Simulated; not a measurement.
A run. Input:

Input:
```yaml
crystal:
  lattice:
    - [6.5753381978, 0.0, 0.0]
    - [-3.2876690989, 5.6944099177, 0.0]
    - [0.0, 0.0, 26.0]
  periodic: [true, true, false]
  atoms:
    - { symbol: C, position: [0.2067933797, 0.0, 0.5] }
    - { symbol: C, position: [0.2067933797, 0.2067933797, 0.5] }
    - { symbol: C, position: [0.0, 0.2067933797, 0.5] }
    - { symbol: C, position: [0.7932066203, 0.0, 0.5] }
    - { symbol: C, position: [0.7932066203, 0.7932066203, 0.5] }
    - { symbol: C, position: [0.0, 0.7932066203, 0.5] }
    - { symbol: C, position: [0.4115024914, 0.0, 0.5] }
    - { symbol: C, position: [0.4115024914, 0.4115024914, 0.5] }
    - { symbol: C, position: [0.0, 0.4115024914, 0.5] }
    - { symbol: C, position: [0.5884975086, 0.0, 0.5] }
    - { symbol: C, position: [0.5884975086, 0.5884975086, 0.5] }
    - { symbol: C, position: [0.0, 0.5884975086, 0.5] }
kpoints:
  mp_grid: { grid: [6, 6, 1] }
hamiltonian:
  xc: r2scan
  dispersion: d4
  pseudopotentials: { kind: paw }
scf:
  occupations: { method: gaussian, width: 0.005 }
relax:
  f_tol: 0.005
  max_steps: 150
output:
  eigenvalues: true
  stress: true
  write_potential: true
  volumetric_format: []
```

Output (shortened):

```
WARN output.stress: scf.convergence.dr2_threshold = 2.5e-8 eV (the default of a walk held to its f_tol) is looser than the 1.2e-9 eV advised for a printed …
Pseudopotential: C, paw, valence charge 4
Functional definition: r2SCAN
Crystal: 12 atoms, lattice volume = 973.509 Å³
Basis set: ecut = 500 eV, 24593 PW (Γ), exchange–correlation on 192×192×768 points (64 copies of the dense FFT grid, shifted against one another)
Bands: 36, of which v1, the nominal top of the filled ones, is band 24 counted from 1 (23 counted from 0)
Symmetry: 24 space group operations
Space group: P6/mmm (ITA 191), of the structure as read, at distance tolerance 9.9e-5 Å
k-points: 7 of 36
SCF iter   1: F=—  HF=-3010.592720 eV  |F-HF|=—  |Δ(HF+E_count)|=         —  Δρ=4.30e-3  dr2=2.17e-1  dr2_τ=3.38e0  ethr=1.77e-3  ⟨swp⟩=17.4  Hψ=2493  notcnv=0  defer=10
preconditioner: auto → Resta (q_TF=auto, 1.652 Å⁻¹)
SCF iter   2: F=—  HF=-3010.709390 eV  |F-HF|=—  |Δ(HF+E_count)|=   1.17e-1  Δρ=2.46e-3  dr2=3.71e-2  dr2_τ=6.38e-3  ethr=4.51e-4  ⟨swp⟩=3.6  Hψ=574  notcnv=0  defer=30
SCF iter   3: F=—  HF=-3010.713647 eV  |F-HF|=—  |Δ(HF+E_count)|=   4.26e-3  Δρ=1.08e-3  dr2=5.85e-3  dr2_τ=6.47e-4  ethr=7.72e-5  ⟨swp⟩=4.4  Hψ=587  notcnv=0  defer=30
SCF iter   4: F=—  HF=-3010.719023 eV  |F-HF|=—  |Δ(HF+E_count)|=   5.38e-3  Δρ=1.36e-4  dr2=7.90e-5  dr2_τ=1.84e-5  ethr=1.22e-5  ⟨swp⟩=5.3  Hψ=492  notcnv=0  defer=30
SCF iter   5: F=—  HF=-3010.719469 eV  |F-HF|=—  |Δ(HF+E_count)|=   4.46e-4  Δρ=3.26e-5  dr2=6.01e-6  dr2_τ=6.35e-7  ethr=1.65e-7  ⟨swp⟩=4.9  Hψ=634  notcnv=0  defer=30
SCF iter   6: F=-3010.719482 eV  HF=-3010.719482 eV  |F-HF|=3.29e-7  |Δ(HF+E_count)|=   1.23e-5  Δρ=5.13e-6  dr2=2.23e-7  dr2_τ=1.10e-8  ethr=1.30e-9  ⟨swp⟩=32.7  Hψ=3264  notcnv=0
SCF 1 converged in 6 iterations: F = -3010.719482 eV  dr2 = 2.23e-7
relax step   1: F+E_penalty+E_count = -3010.71948198 eV  Δ(F+E_penalty+E_count) = +0.000e0 eV  max|allowed force component| = 2.478e0 eV/Å  Δτ_max = 0.0000 Å  (6 SCF iters, dr2 threshold 6.25e-7 eV, accepted)
Crystal: 12 atoms, lattice volume = 973.509 Å³
iter 1 solved again at ethr=9.76e-5 eV; its pass at ethr=3.10e-3 eV (dr2=4.69e-2 eV) is discarded
SCF iter   1: F=—  HF=-3010.797663 eV  |F-HF|=—  |Δ(HF+E_count)|=         —  Δρ=2.07e-3  dr2=4.07e-2  dr2_τ=1.93e-2  ethr=9.76e-5  ⟨swp⟩=2.3  Hψ=849  notcnv=0  defer=35
preconditioner: auto → Resta (q_TF=auto, 1.652 Å⁻¹)
SCF iter   2: F=—  HF=-3010.786652 eV  |F-HF|=—  |Δ(HF+E_count)|=   1.10e-2  Δρ=6.03e-4  dr2=3.82e-3  dr2_τ=7.81e-4  ethr=8.47e-5  ⟨swp⟩=3.0  Hψ=435  notcnv=0  defer=35
SCF iter   3: F=—  HF=-3010.785747 eV  |F-HF|=—  |Δ(HF+E_count)|=   9.05e-4  Δρ=2.86e-4  dr2=4.37e-4  dr2_τ=6.91e-5  ethr=7.96e-6  ⟨swp⟩=3.3  Hψ=457  notcnv=0  defer=35
SCF iter   4: F=—  HF=-3010.785727 eV  |F-HF|=—  |Δ(HF+E_count)|=   1.97e-5  Δρ=1.24e-4  dr2=8.35e-5  dr2_τ=3.31e-6  ethr=2.08e-7  ⟨swp⟩=23.6  Hψ=3059  notcnv=0
SCF iter   5: F=-3010.785718 eV  HF=-3010.785719 eV  |F-HF|=1.20e-6  |Δ(HF+E_count)|=   8.08e-6  Δρ=2.85e-5  dr2=4.51e-6  dr2_τ=1.61e-7  ethr=1.74e-7  ⟨swp⟩=18.0  Hψ=2699  notcnv=0
SCF 2 converged in 5 iterations: F = -3010.785718 eV  dr2 = 4.51e-6
relax step   2: F+E_penalty+E_count = -3010.78571803 eV  Δ(F+E_penalty+E_count) = -6.624e-2 eV  max|allowed force component| = 1.494e-1 eV/Å  Δτ_max = 0.0092 Å  (5 SCF iters, dr2 threshold 1.00e-4 eV, accepted)
Crystal: 12 atoms, lattice volume = 973.509 Å³
SCF iter   1: F=—  HF=-3010.786136 eV  |F-HF|=—  |Δ(HF+E_count)|=         —  Δρ=1.38e-4  dr2=1.62e-4  dr2_τ=1.19e-4  ethr=7.77e-6  ⟨swp⟩=2.3  Hψ=519  notcnv=0  defer=24
preconditioner: auto → Resta (q_TF=auto, 1.652 Å⁻¹)
SCF iter   2: F=—  HF=-3010.786318 eV  |F-HF|=—  |Δ(HF+E_count)|=   1.81e-4  Δρ=4.37e-5  dr2=1.35e-5  dr2_τ=9.81e-7  ethr=3.37e-7  ⟨swp⟩=2.0  Hψ=435  notcnv=0  defer=34
SCF iter   3: F=—  HF=-3010.786315 eV  |F-HF|=—  |Δ(HF+E_count)|=   2.90e-6  Δρ=1.72e-5  dr2=2.30e-6  dr2_τ=4.47e-7  ethr=2.91e-9  ⟨swp⟩=19.4  Hψ=2886  notcnv=0
SCF iter   4: F=-3010.786314 eV  HF=-3010.786314 eV  |F-HF|=3.28e-8  |Δ(HF+E_count)|=   3.11e-7  Δρ=4.63e-6  dr2=1.13e-7  dr2_τ=1.25e-8  ethr=2.91e-9  ⟨swp⟩=14.3  Hψ=2112  notcnv=0
SCF 3 converged in 4 iterations: F = -3010.786314 eV  dr2 = 1.13e-7
relax step   3: F+E_penalty+E_count = -3010.78631441 eV  Δ(F+E_penalty+E_count) = -5.964e-4 eV  max|allowed force component| = 5.618e-2 eV/Å  Δτ_max = 0.0010 Å  (4 SCF iters, dr2 threshold 1.40e-6 eV, accepted)
Crystal: 12 atoms, lattice volume = 973.509 Å³
SCF iter   1: F=—  HF=-3010.786209 eV  |F-HF|=—  |Δ(HF+E_count)|=         —  Δρ=8.63e-5  dr2=5.95e-5  dr2_τ=4.45e-5  ethr=1.23e-6  ⟨swp⟩=2.0  Hψ=545  notcnv=0  defer=28
preconditioner: auto → Resta (q_TF=auto, 1.652 Å⁻¹)
SCF iter   2: F=—  HF=-3010.786415 eV  |F-HF|=—  |Δ(HF+E_count)|=   2.06e-4  Δρ=2.89e-5  dr2=5.77e-6  dr2_τ=3.93e-7  ethr=1.24e-7  ⟨swp⟩=2.0  Hψ=423  notcnv=0  defer=28
SCF iter   3: F=—  HF=-3010.786414 eV  |F-HF|=—  |Δ(HF+E_count)|=   8.91e-7  Δρ=1.25e-5  dr2=9.88e-7  dr2_τ=1.82e-7  ethr=1.20e-8  ⟨swp⟩=3.0  Hψ=447  notcnv=0  defer=28
SCF iter   4: F=-3010.786414 eV  HF=-3010.786414 eV  |F-HF|=1.80e-8  |Δ(HF+E_count)|=   4.15e-8  Δρ=3.00e-6  dr2=4.26e-8  dr2_τ=5.25e-9  ethr=4.11e-10  ⟨swp⟩=16.6  Hψ=2305  notcnv=0
SCF 4 converged in 4 iterations: F = -3010.786414 eV  dr2 = 4.26e-8
relax step   4: F+E_penalty+E_count = -3010.78641388 eV  Δ(F+E_penalty+E_count) = -9.947e-5 eV  max|allowed force component| = 2.151e-3 eV/Å  Δτ_max = 0.0006 Å  (4 SCF iters, dr2 threshold 1.97e-7 eV, accepted)
Crystal: 12 atoms, lattice volume = 973.509 Å³
iter 1 solved again at ethr=8.88e-11 eV; its pass at ethr=3.10e-3 eV (dr2=4.26e-8 eV) is discarded
SCF iter   1: F=—  HF=-3010.786414 eV  |F-HF|=—  |Δ(HF+E_count)|=         —  Δρ=3.00e-6  dr2=4.25e-8  dr2_τ=5.25e-9  ethr=8.88e-11  ⟨swp⟩=1.0  Hψ=672  notcnv=0
preconditioner: auto → Resta (q_TF=auto, 1.652 Å⁻¹)
SCF iter   2: F=-3010.786414 eV  HF=-3010.786414 eV  |F-HF|=7.45e-9  |Δ(HF+E_count)|=   1.61e-8  Δρ=1.65e-6  dr2=1.00e-8  dr2_τ=1.02e-9  ethr=5.21e-11  ⟨swp⟩=9.6  Hψ=1900  notcnv=0
SCF 5 converged in 2 iterations: F = -3010.786414 eV  dr2 = 1.00e-8
relax step   5: F+E_penalty+E_count = -3010.78641389 eV  Δ(F+E_penalty+E_count) = -5.537e-9 eV  max|allowed force component| = 2.109e-3 eV/Å  Δτ_max = 0.0000 Å  (2 SCF iters, accepted)
Crystal: 12 atoms, lattice volume = 973.509 Å³
iter 1 solved again at ethr=2.09e-11 eV; its pass at ethr=3.10e-3 eV (dr2=1.00e-8 eV) is discarded
SCF iter   1: F=—  HF=-3010.786414 eV  |F-HF|=—  |Δ(HF+E_count)|=         —  Δρ=1.65e-6  dr2=1.00e-8  dr2_τ=1.02e-9  ethr=2.09e-11  ⟨swp⟩=1.0  Hψ=691  notcnv=0
preconditioner: auto → Resta (q_TF=auto, 1.652 Å⁻¹)
SCF iter   2: F=-3010.786414 eV  HF=-3010.786414 eV  |F-HF|=2.47e-9  |Δ(HF+E_count)|=   5.79e-9  Δρ=8.45e-7  dr2=2.51e-9  dr2_τ=1.44e-10  ethr=2.08e-11  ⟨swp⟩=11.4  Hψ=1874  notcnv=0
SCF 6 converged in 2 iterations: F = -3010.786414 eV  dr2 = 2.51e-9
WARN: The output density's exchange-correlation potential varies sharply where the density is thin …
the relaxation is at rest under the 24 symmetry operations that the run kept from its start: a minimum is not shown …
SCF converged after 2 iterations
Stability not checked: this state was not tested for a lower state beside it, because too few of the mixer's solves of this state at the end of the SCF gave a …
Free energy (F): -3010.786414 eV
Harris-Foulkes:  -3010.786414 eV  (|F-HF|=2.47e-9)
Internal energy: -3010.786414 eV  (E = F + TS)
E sigma→0 (E₀):  -3010.786414 eV
Fermi energy:    -4.824060 eV
--- Per-component energies (eV) ---
  E_band       = -686.675184
  E_kinetic    = 1112.400048
  E_local      = -34941.173857  (includes V_loc(G=0)·N_el)
  E_nonlocal   = 339.541892
  E_hartree    = 16815.885522
  E_xc         = -568.234581
  E_vxc        = -788.875841  (∫ρ·V_xc dr)
  E_paw        = -1214.952908  (= ΣΔE_a)
  E_vpaw       = -86.293133  (= ΣTr[D̂ρ^β])
  E_aug_tail   = 0.000063  (compensation charges beyond the density's cutoff)
  E_vtau       = 45.954382  (kinetic-family band-sum trace: ∫τ·v_τ [+ j·A + Jᵃ·Aᵃ] dr)
  E_ewald      = 15446.422648
  E_disp       = -0.377957  (pairwise vdW)
  E_core_change = -0.297285  (= ΣΔE_core)
  E_smearing   =  0.000000  (= −TS)
  E_closure    = 0.000000  (closes the sum)
  Σ components = -3010.786414   (vs F -3010.786414, Δ=0.00e0)
  [band-id]    e_kinetic+e_local+e_nonlocal+2·e_hartree+e_vxc+e_vpaw+e_augmentation_tail+e_vtau = -686.675400   (vs E_band -686.675184, Δ=-2.16e-4)
--- Forces (eV/Å), atoms counted from 1 ---
  atom   1  C      0.00051259     0.00000000     0.00000000
  atom   2  C      0.00025630     0.00044392     0.00000000
  atom   3  C     -0.00025630     0.00044392     0.00000000
  atom   4  C     -0.00051259     0.00000000     0.00000000
  atom   5  C     -0.00025630    -0.00044392     0.00000000
  atom   6  C      0.00025630    -0.00044392     0.00000000
  atom   7  C     -0.00216181     0.00000000     0.00000000
  atom   8  C     -0.00108090    -0.00187218     0.00000000
  atom   9  C      0.00108090    -0.00187218     0.00000000
  atom  10  C      0.00216181     0.00000000     0.00000000
  atom  11  C      0.00108090     0.00187218     0.00000000
  atom  12  C     -0.00108090     0.00187218     0.00000000
  max |Σ_I F_I| component: 9.76e-18 eV/Å
--- 2D stress c σ (N/m, compression-positive) ---
       14.536667       0.000000       0.000000
        0.000000      14.536667       0.000000
        0.000000       0.000000       0.000000
  P = ½ c Tr σ = 14.5367 N/m
--- Band table (eV; the first three rows and the last of 7) ---
  k-point 0: bands = ["-25.3682", "-22.6987", "-22.6987", "-21.3448", "-21.3448", "-20.6372", "-17.1942", "-17.1942", "-16.5856", "-15.5844", "-14.7849", "-14.1872", "-14.1872", "-12.6081", "-11.1240", "-11.1240", "-9.1857", "-9.1857", "-8.9787", "-8.9787", …
  k-point 1: bands = ["-25.3337", "-22.9160", "-22.7835", "-21.2575", "-21.1159", "-20.3792", "-17.8939", "-17.3503", "-16.0180", "-15.9449", "-14.6850", "-14.0728", "-13.7884", "-12.5271", "-11.2940", "-11.2589", "-9.8342", "-9.6269", "-8.6031", "-8.3609", …
  k-point 2: bands = ["-25.2565", "-23.2539", "-22.9148", "-21.2013", "-20.5675", "-19.7028", "-18.8133", "-17.8878", "-16.3322", "-15.5338", "-14.4680", "-13.7357", "-13.2233", "-12.3195", "-11.6897", "-11.5624", "-10.5252", "-9.9521", "-8.4464", "-7.9892", …
  k-point 6: bands = ["-25.1907", "-23.2672", "-23.2672", "-20.5365", "-20.2065", "-20.2065", "-18.3363", "-18.3363", "-17.4792", "-14.6488", "-14.2859", "-13.3399", "-13.3399", "-12.0945", "-11.8515", "-11.8515", "-10.6348", "-10.6348", "-8.0073", "-7.9686", …
  ° read free of the cell's end (the report's vacuum.weakly_bound_levels)
--- Relaxed structure (5 steps of the walk, 5 accepted, 0 SCFs on fresh bases) ---
  F+E_penalty+E_count = -3010.78641389 eV   max|allowed force component| = 2.109e-3 eV/Å
  cell:  # Å, volume = 973.5094 Å³
    - [6.5753381977601695, 0.0, 0.0]
    - [-3.2876690988800847, 5.694409917734494, 0.0]
    - [0.0, 0.0, 26.0]
  atoms:
    - { symbol: C, position: [0.20640377262043375, 0.0, 0.49999999999999994] }
    - { symbol: C, position: [0.20640377262043375, 0.20640377262043372, 0.49999999999999994] }
    - { symbol: C, position: [-1.3877787807814457e-17, 0.20640377262043372, 0.49999999999999994] }
    - { symbol: C, position: [0.7935962273795661, 0.0, 0.49999999999999994] }
    - { symbol: C, position: [0.7935962273795663, 0.7935962273795663, 0.49999999999999994] }
    - { symbol: C, position: [5.551115123125783e-17, 0.7935962273795663, 0.49999999999999994] }
    - { symbol: C, position: [0.4101060185840505, 0.0, 0.49999999999999994] }
    - { symbol: C, position: [0.4101060185840505, 0.41010601858405044, 0.49999999999999994] }
    - { symbol: C, position: [-2.7755575615628914e-17, 0.41010601858405044, 0.49999999999999994] }
    - { symbol: C, position: [0.5898939814159495, 0.0, 0.49999999999999994] }
    - { symbol: C, position: [0.5898939814159496, 0.5898939814159496, 0.49999999999999994] }
    - { symbol: C, position: [5.551115123125783e-17, 0.5898939814159496, 0.49999999999999994] }
```

Cost: about 5 core-minutes (a rough figure) on shared cores.

This run is a variant of the relaxed cell: strain -4 % along x, -4 % along y, atoms relaxed.

The layer was typed in or built on a layer type; whether it exists free-standing was not checked. It is flat by the symmetry kept. The strained cell keeps its size and symmetry.

Potentials: the later of the program's two PAW sets.

The program is a plane-wave DFT code.
